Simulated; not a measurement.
What DFT gives for FeF3

```
Fe F
1.0
     3.82949    0.00000    0.00000
     0.00000    3.82949    0.00000
     0.00000    0.00000    3.82949
Fe F
1 3
Direct
  0.00000 0.00000 0.00000
  0.50000 0.00000 0.00000
  0.00000 0.50000 0.00000
  0.00000 0.00000 0.50000
```

Single point with PBEsol, with U_eff = 4.95 eV on Fe d (all-electron-ortho-atomic projectors), collinear spin. Cutoff 420 eV, PAW datasets, 6×6×6 Γ-centred k mesh, fermi-dirac filling (width 0.0182 eV).

Magnetic state (reached from a saved solution, and it need not be the lowest): Fe1 up.

Problem. Give the spin moments.

Solution. Fe1 +4.41 μB of spin moment in Bader basins; net size 5.00 μB a cell.

Problem. What is the band gap?

Solution. The gap is 2.17 eV, indirect or between spins (the least direct gap found is 4.03 eV).

Problem. How is the charge shared?

Solution. Bader charges in e: Fe +2.15, F -0.72. In the mean Fe gives up most and F takes most.

Problem. What do density and ELF say about some of the short contacts?

Solution. Fe–F at 1.91 Å: least valence density 0.64 e/Å³ and ELF 0.13 there. These are pseudo-fields; inside the PAW spheres they differ from the all-electron ones.

Origin: a known structure type with other elements, at an estimated volume, so it need not be a known compound. Caveats: gaps of Fe, Co and Ni magnets come out low on these datasets.

Timing: the run behind this (4 atoms in its input) took 38 s on one thread (processor not recorded). The program was a development build.
